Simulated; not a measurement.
The relaxed structure here is a generated cell of TaAs: the first start was made by placing the elements on the sites of a structure type, and the end was not matched to a known phase here, so it may be hypothetical. Known forms of TaAs include space group No. 109.

The end point of a relaxation of TaAs. Calculation: PBEsol (plane waves to 420 eV, PAW, scalar-relativistic).

```xyz
4
Lattice="1.6471 -4.7326 0.0000 1.6471 4.7326 0.0000 0.0000 0.0000 4.4414" Properties=species:S:1:pos:R:3 pbc="T T T"
As     1.6471    -1.1482     1.1103
As     1.6471     1.1482     3.3310
Ta     1.6471    -3.8480     1.1103
Ta     1.6471     3.8480     3.3310
```

### Question
Find the space group and the Wyckoff positions (tolerance 0.01 Å).

### Answer
Space group Cmcm (No. 63); a = 3.2941 Å, b = 9.4651 Å, c = 4.4414 Å, α = 90.00°, β = 90.00°, γ = 90.00°

```json
[
 {"atom": "As", "site": "4c", "symmetry": "m2m", "x": "0.0000", "y": "0.3787", "z": "0.2500"},
 {"atom": "Ta", "site": "4c", "symmetry": "m2m", "x": "0.0000", "y": "0.0935", "z": "0.2500"}
]
```

### Question
Give the shortest distances between elements (the closest pairs, up to four, under 3.6 Å).

### Answer
As–Ta 2.62 Å; Ta–Ta 2.84 Å; As–As 3.19 Å.

| Item | Result |
|---|---|
| Volume per atom | 17.31 Å³ |
| Band gap | no gap (metallic) |
| Density of states at the Fermi level | about 0.44 states/eV/atom (0.05 eV Fermi–Dirac broadening, 15×15×11 k-mesh) |

No spin polarisation in the result.

The run could not lose the symmetry of its start, so the end can be a saddle point.
